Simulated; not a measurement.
LaCl3 (P6_3/m), relaxed with r²SCAN (plane waves, PAW): a = 7.548 Å, b = 7.548 Å, c = 4.379 Å, α = 90.00°, β = 90.00°, γ = 120.00°.

- gap (eV) = 4.34
- ΔH_f (eV/atom) = -2.71
- B₀ by P(V) fit (GPa) = 33.1
- electron conductivity mass (mₑ) = 12

Question: The same phase is relaxed and computed with LDA in the same code. What are the cell and these values now?

Answer: a = 7.3153 Å, b = 7.3153 Å, c = 4.2782 Å, α = 90.00°, β = 90.00°, γ = 120.00°.

gap (eV): 3.90
ΔH_f (eV/atom): -2.46
B₀ by P(V) fit (GPa): 38.2
electron conductivity mass (mₑ): 6.9

Standing as an ambient phase not checked: LaCl3, P6_3/m (La on 2c, Cl on 6h). All cells were relaxed under the symmetry of their starts (and spin orders); stability against distortions was not tested throughout. Spin–orbit coupling is left out wherever it is not named.

Potentials: the later of the program's two PAW sets.

The program is a plane-wave DFT code.

Formation energies count from the lowest solids of the elements computed at the same level, not from gases.
